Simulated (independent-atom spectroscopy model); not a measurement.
## Hf₄CoP: electron backscattering and penetration

Material: Hf₄CoP, density 12.386 g/cm³ (from a DFT-relaxed cell). Monte Carlo simulation with 6000 electron tracks, free-atom Dirac elastic cross sections and the Joy-Luo stopping power; no straggling, secondaries or channelling.

Input settings:

```yaml
task: "sem"
elements: ["Hf", "Co", "P"]
counts: [4, 1, 1]
density: 12.386   # g/cm^3
beam_energy: [5, 7, 20]   # keV
tilt: 45   # deg
```

Beam tilt 45° from the normal.

```tsv
beam (keV)	backscatter coefficient	mean exit energy / beam energy	depth holding 99 % of tracks (nm)	median deposition depth (nm)	radius holding 90 % of exits (nm)
5	0.51	0.77	92	24	48
7	0.51	0.77	160	40	80
20	0.54	0.80	760	210	410
```

Run: 0.88 s of CPU time on 1 thread of Intel(R) Xeon(R) Processor @ 2.60GHz (shared host), peak memory 0.87 GiB.
